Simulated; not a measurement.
The energy that a pulse needs to warm a small volume, and the thermal time constant, scale with heat capacity per volume.

The reference row is Si. A cube of 20 nm edge is warmed by 100 K from 300 K, with the heat capacity held at its 300 K value. All rows have a gap.

Methods, by column: C_V, highest phonon, zero-point energy, vibrational entropy: r²SCAN, harmonic phonons over the whole zone; volume per atom: r²SCAN, relaxed cell.

Started from generated or typed cells, with no claim that the phase is known: MgSe (zinc blende). Runs started from generated or typed cells of the structure named: Ge; BAs; GaP; Si; InAs. Of the phases: the Γ and L minima of Ge lie closer than these levels can tell, and the real crystal has its minimum at L. Spin–orbit coupling is left out unless named.

Working rules: share of the Dulong–Petit value = C_V/24.94; C per volume = C_V/(0.6022 V); energy = C per volume × edge³ × ΔT, with 1 nm³ = 10⁻²¹ cm³.

| crystal | C_V at 300 K (J/(K·mol of atoms)) | V (Å³/atom) | highest phonon (cm⁻¹) | zero-point energy (meV/atom) | vibrational entropy at 300 K (J/(K·mol of atoms)) | share of 3R (%) | C per volume (J/(K·cm³)) | energy (fJ) |
|---|---|---|---|---|---|---|---|---|
| Ge (diamond type) | 23.0 | 22.83 | 297 | 36 | 31.3 | 92 | 0.920 | 0.74 |
| MgSe (zinc blende) | 22.9 | 26.29 | 342 | 36 | 32.3 | 92 | 1.446 | 1.2 |
| BAs (zinc blende) | 17.1 | 13.69 | 736 | 82 | 15.5 | 69 | 2.074 | 1.7 |
| GaP (zinc blende) | 21.7 | 20.25 | 397 | 47 | 25.6 | 87 | 1.779 | 1.4 |
| Si (diamond type), reference | 19.7 | 20.17 | 518 | 63 | 18.8 | 79 | 1.622 | 1.3 |
| InAs (zinc blende) | 23.8 | 28.49 | 225 | 27 | 38.6 | 95 | 1.387 | 1.1 |

Question: A slip was made in one value of «C per volume (J/(K·cm³))» and carried on. Locate it and redo the row.

Answer: The row of Ge shows 0.920. From its own inputs, heat capacity per volume: 23.0/(0.6022 × 22.83) = 1.673 J/(K·cm³). Carried on: energy: 1.673 × 20³ × 100 × 10⁻⁶ = 1.3 fJ. The other rows agree with the rules.

With the correction: In order of heat capacity per volume, lowest first: InAs (1.387 ± 0.052) ≈ MgSe (zinc blende) (1.446 ± 0.054), Si (1.622 ± 0.061) ≈ Ge (1.673 ± 0.063), GaP (1.779 ± 0.067), BAs (2.074 ± 0.078). The ± follows from allowances picked for this note (C_V 2 %, volume per atom 1 %, 3 % for the model), carried to first order and added in quadrature; ≈ joins neighbours closer than their two ± added in quadrature. 2 of the 5 others clearly beat the reference on this figure.

Constant-volume harmonic values; C_P is higher, by little in stiff crystals and by several percent in soft ones. Where several phases of a formula are at hand, those over 0.1 eV/atom above the lowest were not drawn (by r²SCAN where it compared them, else by the largest value; a layered or molecular lowest phase counts only with a dispersion term); other phases could lie lower still. Each row is the phase named, which need not be the stable one under ambient conditions. Rows were sampled with a lean to familiar crystals, related or not, whatever their agreement with measurement; tables with many equal figures were not kept. Limits of the draw: crystals with a gap; no unfamiliar magnets, and cubic perovskites only if shown or known to be stable. As a rule kept out of such tables: 4f compounds, open-shell compounds run without a Hubbard term, cells found unstable in the tests at hand, cells close to a higher symmetry, and runs set to a pressure or over 12 % in volume from the crystal's fullest run.
